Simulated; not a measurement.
A run. Input:

Input:
```yaml
crystal:
  lattice:
    - [0.0, 2.1638305602, 2.1638305602]
    - [2.1638305602, 0.0, 2.1638305602]
    - [2.1638305602, 2.1638305602, 0.0]
  atoms:
    - { symbol: Be, position: [0.75, 0.75, 0.75] }
    - { symbol: Be, position: [0.25, 0.25, 0.25] }
    - { symbol: C, position: [0.0, 0.0, 0.0] }
kpoints:
  mp_grid: { grid: [11, 11, 11] }
  band_path:
    path:
      - [[0.0, 0.0, 0.0], [0.5, 0.0, 0.5], [0.625, 0.25, 0.625]]  # Γ-X-U
      - [[0.375, 0.375, 0.75], [0.0, 0.0, 0.0], [0.5, 0.5, 0.5], [0.5, 0.25, 0.75], [0.5, 0.0, 0.5]]  # K-Γ-L-W-X
      - [VBM, CBM]
    npoints: 18
basis: { xc_grid: 2 }
hamiltonian:
  xc: pbe
  pseudopotentials: { paw: { folder: ./paw }, kind: paw }
scf:
  n_extra_bands: 8
  convergence: { dr2_threshold: 0.0000000001 }
  occupations: { method: fixed }
checkpoint: { write: static.run }
output:
  forces: true
  stress: true
  eigenvalues: true
  cutoff_correction: 700 eV
  dos:
    e_range: [-15.0, 12.0]
    de: 0.05
    nscf_kmesh: { grid: [17, 17, 17] }
    projected: { site_lists: { cell: [Be, C] } }
```

Output (shortened):

```
Pseudopotential: Be, paw, valence charge 2
Pseudopotential: C, paw, valence charge 4
Functional definition: PBE
Crystal: 3 atoms, lattice volume = 20.263 Å³
Basis set: ecut = 420 eV, 411 PW (Γ), exchange–correlation on 48×48×48 points (8 copies of the dense FFT grid, shifted against one another)
Bands: 12, of which v1, the nominal top of the filled ones, is band 4 counted from 1 (3 counted from 0)
Symmetry: 48 space group operations
Space group: Fm-3m (ITA 225), of the structure as read, at distance tolerance 2.7e-5 Å
k-points: 56 of 1331
SCF iter   1: F=—  HF=-437.897175 eV  |F-HF|=—  |Δ(HF+E_count)|=         —  Δρ=9.14e-2  dr2=2.27e0  ethr=3.10e-3  ⟨swp⟩=4.8  Hψ=3622  notcnv=0  defer=219
preconditioner: auto → none
SCF iter   2: F=—  HF=-437.221149 eV  |F-HF|=—  |Δ(HF+E_count)|=   6.76e-1  Δρ=3.47e-2  dr2=1.68e-1  ethr=3.10e-3  ⟨swp⟩=2.4  Hψ=1519  notcnv=0  defer=252
SCF iter   3: F=—  HF=-437.178631 eV  |F-HF|=—  |Δ(HF+E_count)|=   4.25e-2  Δρ=1.29e-2  dr2=2.56e-2  ethr=2.11e-3  ⟨swp⟩=2.8  Hψ=781  notcnv=0  defer=322
SCF iter   4: F=—  HF=-437.176703 eV  |F-HF|=—  |Δ(HF+E_count)|=   1.93e-3  Δρ=2.06e-3  dr2=7.26e-4  ethr=3.20e-4  ⟨swp⟩=2.0  Hψ=635  notcnv=0  defer=333
SCF iter   5: F=—  HF=-437.176776 eV  |F-HF|=—  |Δ(HF+E_count)|=   7.27e-5  Δρ=2.08e-4  dr2=7.07e-6  ethr=9.07e-6  ⟨swp⟩=2.2  Hψ=684  notcnv=0  defer=334
SCF iter   6: F=—  HF=-437.176753 eV  |F-HF|=—  |Δ(HF+E_count)|=   2.33e-5  Δρ=7.93e-6  dr2=1.09e-8  ethr=8.83e-8  ⟨swp⟩=2.2  Hψ=762  notcnv=0  defer=140
SCF iter   7: F=—  HF=-437.176753 eV  |F-HF|=—  |Δ(HF+E_count)|=   7.12e-7  Δρ=1.58e-6  dr2=4.34e-10  ethr=1.36e-10  ⟨swp⟩=1.3  Hψ=729  notcnv=0  defer=140
SCF iter   8: F=-437.176753 eV  HF=-437.176753 eV  |F-HF|=5.68e-14  |Δ(HF+E_count)|=  1.07e-10  Δρ=5.14e-8  dr2=2.49e-13  ethr=1.25e-12  ⟨swp⟩=8.8  Hψ=2917  notcnv=0
SCF 1 converged in 8 iterations: F = -437.176753 eV  dr2 = 2.49e-13
NSCF: frozen V_eff on 16 k-points
NSCF: frozen V_eff on 16 k-points
NSCF: frozen V_eff on 16 k-points
NSCF: frozen V_eff on 5 k-points
NSCF: frozen V_eff on 5 k-points
NSCF: frozen V_eff on 11 k-points
NSCF: frozen V_eff on 9 k-points
NSCF: frozen V_eff on 5 k-points
NSCF: frozen V_eff on 11 k-points
NSCF: frozen V_eff on 4 k-points
NSCF: frozen V_eff on 6 k-points
NSCF: frozen V_eff on 4 k-points
NSCF: frozen V_eff on 6 k-points
NSCF: frozen V_eff on 4 k-points
NSCF: frozen V_eff on 6 k-points
NSCF: frozen V_eff on 4 k-points
NSCF: frozen V_eff on 4 k-points
NSCF: frozen V_eff on 2 k-points
NSCF: frozen V_eff on 129 k-points
NSCF: frozen V_eff on 165 k-points
SCF converged after 8 iterations
Free energy (F): -437.176753 eV
Harris-Foulkes:  -437.176753 eV  (|F-HF|=5.68e-14)
Internal energy: -437.176753 eV  (E = F + TS)
E sigma→0 (E₀):  -437.176753 eV
Estimated correction to a cutoff of 700 eV: -0.001807 eV
Fermi energy:    9.597915 eV
--- Per-component energies (eV) ---
  E_band       = 25.296067
  E_kinetic    = 133.498904
  E_local      = -80.526332  (includes V_loc(G=0)·N_el)
  E_nonlocal   = 30.330664
  E_hartree    = 27.231059
  E_xc         = -89.552319
  E_vxc        = -101.658830  (∫ρ·V_xc dr)
  E_paw        = -217.896578  (= ΣΔE_a)
  E_vpaw       = -10.810471  (= ΣTr[D̂ρ^β])
  E_aug_tail   = 0.000015  (compensation charges beyond the density's cutoff)
  E_ewald      = -240.262165
  E_smearing   =  0.000000  (= −TS)
  E_closure    = 0.000000  (closes the sum)
  Σ components = -437.176753   (vs F -437.176753, Δ=0.00e0)
  [band-id]    e_kinetic+e_local+e_nonlocal+2·e_hartree+e_vxc+e_vpaw+e_augmentation_tail = 25.296066   (vs E_band 25.296067, Δ=-6.31e-7)
--- Forces (eV/Å), atoms counted from 1 ---
  atom   1  Be     0.00000000     0.00000000     0.00000000
  atom   2  Be     0.00000000     0.00000000     0.00000000
  atom   3  C      0.00000000     0.00000000     0.00000000
  max |Σ_I F_I| component: 8.33e-17 eV/Å
--- Stress (GPa, compression-positive) ---
        0.008833       0.000000       0.000000
        0.000000       0.008833       0.000000
        0.000000       0.000000       0.008833
  P = ⅓ Tr σ = 0.0088 GPa (0.088 kbar)
--- Band table (eV; the first three rows and the last of 56) ---
  k-point 0: bands = ["-5.4398", "9.5979", "9.5979", "9.5979", "13.7414", "13.7414", "13.7414", "16.3535", "22.7833", "22.7833", "22.7833", "26.2750"]
  k-point 1: bands = ["-5.3079", "8.4676", "9.3413", "9.3413", "14.1166", "14.1166", "14.4642", "16.6692", "21.8601", "21.8601", "23.1002", "27.7972"]
  k-point 2: bands = ["-4.9163", "6.3801", "8.8165", "8.8165", "14.8169", "14.8169", "15.3337", "17.5337", "20.8889", "20.8889", "23.9966", "29.1043"]
  k-point 55: bands = ["-1.5561", "2.9628", "3.5962", "4.3754", "14.9764", "17.8386", "19.0010", "19.7089", "23.5584", "23.7621", "27.0064", "27.9695"]
```

Cost: very roughly 8 core-seconds on shared cores.

Symmetry was held in the PBE relaxation.

Potentials: the earlier of the program's two PAW sets.

The program is a plane-wave DFT code.
